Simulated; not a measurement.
Relaxed-ion elastic tensor of Mg2Si (fluorite or antifluorite type, Fm-3m) in GPa (Voigt order), plane-wave PAW r²SCAN; density 2.00 g/cm³, 21.22 Å³ per atom.

```
 128  23.2  23.2   0.0   0.0   0.0
23.2   128  23.2   0.0   0.0   0.0
23.2  23.2   128   0.0   0.0   0.0
 0.0   0.0   0.0  50.2   0.0   0.0
 0.0   0.0   0.0   0.0  50.2   0.0
 0.0   0.0   0.0   0.0   0.0  50.2
```

### Question
Is the crystal mechanically stable?

### Answer
Yes: the smallest eigenvalue of C is 50.2 GPa.

### Question
Work out the Voigt, Reuss and Hill averages.

### Answer
K_V = 58.2, K_R = 58.2, K_H = 58.2; G_V = 51.1, G_R = 51.1, G_H = 51.1 GPa.

### Question
Give Young's modulus, Poisson's ratio, Pugh's ratio and the universal anisotropy index.

### Answer
E = 9KG/(3K + G) = 119 GPa; ν = 0.16; K/G = 1.14 (brittle by the Pugh limit of 1.75); A_U = 5G_V/G_R + K_V/K_R − 6 = 0.00.

### Question
Estimate the sound speeds and the Debye temperature.

### Answer
v_l = √((K + 4G/3)/ρ) = 7950 m/s, v_t = √(G/ρ) = 5050 m/s, mean 5560 m/s; Θ = (h/k)(3n/4πV)^(1/3) v_m = 597 K.

### Question
Give the Zener ratio and Young's modulus along [100], [110] and [111].

### Answer
A = 2C44/(C11 − C12) = 0.96; 1/E = S11 − 2(S11 − S12 − S44/2)Γ with Γ = 0, 1/4, 1/3 gives 121, 118, 117 GPa.

The cell was relaxed with r²SCAN under the symmetry of its start; phonons on a q-mesh show no instability.

Potentials: the later of the program's two PAW sets.
